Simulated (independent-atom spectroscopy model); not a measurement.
X-ray reflectivity of V / Be / Al₂O₃

Simulated: specular X-ray reflectivity by Parratt recursion with Névot-Croce roughness and Henke factors; no beam divergence or background; θ is the grazing angle of incidence, not 2θ. Photon energy 8047.8 eV; layers from the top.

| layer | density (g/cm³) | thickness (nm) | roughness of its top (nm) |
| --- | --- | --- | --- |
| V | 5.73 | 51.6 | 0.2 |
| Be | 1.7 | 12.7 | 0.97 |
| Al₂O₃ | 3.95 | substrate | 0.36 |

(θ (°), log₁₀ R): (0.070, -0.02), (0.090, -0.02), (0.110, -0.03), (0.130, -0.04), (0.150, -0.04), (0.170, -0.05), (0.190, -0.06), (0.210, -0.07), (0.230, -0.08), (0.250, -0.09), (0.270, -0.12), (0.290, -0.15), (0.310, -0.21), (0.330, -0.36), (0.350, -0.61), (0.370, -0.88), (0.390, -1.00), (0.410, -1.18), (0.430, -1.41), (0.450, -1.28), (0.470, -1.62), (0.490, -1.76), (0.510, -1.46), (0.530, -1.92), (0.550, -2.10), (0.570, -1.68), (0.590, -2.03), (0.610, -2.47), (0.630, -2.00), (0.650, -2.14), (0.670, -2.50), (0.690, -2.38), (0.710, -2.43), (0.730, -2.43), (0.750, -2.48), (0.770, -2.87), (0.790, -2.60), (0.810, -2.41), (0.830, -2.83), (0.850, -3.14)

The reflectivity stays below one half from 0.33° on. Away from its ends the grid shows 6 minima deeper than 0.02 in log₁₀ R, and log₁₀ R is -3.1 at 0.85°. Above the critical angle this step would barely resolve the fastest fringes.
